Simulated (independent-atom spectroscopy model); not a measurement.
V₂CdO₄: photoelectron survey

Material: V₂CdO₄, density 5.624 g/cm³ (from a cell in the Crystallography Open Database). Simulated survey. Each area is atoms × Dirac-Hartree-Slater cross section × dipole angular factor (unpolarised light) × TPP-2M mean free path, with flat transmission and tabulated elemental binding energies, so there are no chemical shifts. The TPP-2M gap parameter is set to 0, which shortens the paths if the solid is an insulator. At this photon energy non-dipole terms are ignored and TPP-2M is extrapolated. Listed are full shells bound by more than 14 eV, with kinetic energy above 150 eV and area above 1 % of the strongest (a doublet is listed only if both partners pass the cuts on binding and kinetic energy, and then whole if its stronger partner passes 1 %); Auger lines and the 2s levels of N, O and F are left out, and shallow levels are bands in real solids.

Conditions: photon energy 5414.7 eV, 54.7° between source and analyser.

| binding energy (eV) | assignment | relative intensity |
| --- | --- | --- |
| 37.2 | V 3p | 2.8 |
| 63.9 | Cd 4p | 8.6 |
| 66.3 | V 3s | 4.2 |
| 109.8 | Cd 4s | 4.0 |
| 405.2 | Cd 3d5/2 | 10.9 |
| 411.9 | Cd 3d3/2 | 7.7 |
| 512.1 | V 2p3/2 | 13.9 |
| 519.8 | V 2p1/2 | 7.3 |
| 532.0 | O 1s | 16.9 |
| 618.4 | Cd 3p3/2 | 30.1 |
| 626.7 | V 2s | 27.5 |
| 652.6 | Cd 3p1/2 | 16.6 |
| 772.0 | Cd 3s | 18.2 |
| 3538.0 | Cd 2p3/2 | 100.0 |
| 3727.0 | Cd 2p1/2 | 51.3 |
| 4018.0 | Cd 2s | 32.7 |
